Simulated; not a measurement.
Raman lines of transverse zone-centre modes from PBE in a plane-wave PAW code:

ω (cm⁻¹): 583 (vs), 706 (m)

Question: Which compound is it?
A. ZrN, rock salt
B. AlN, rock salt
C. SnO2, rutile
D. Cu3Au, Cu3Au type

Answer: C, SnO2, rutile

Space group P4_2/mnm (rutile). The cell was relaxed with PBE under the symmetry of its start; phonons on a q-mesh show no instability. Scalar-relativistic: spin–orbit coupling is off unless named, which matters more the heavier the elements.

Potentials: the later of the program's two PAW sets.
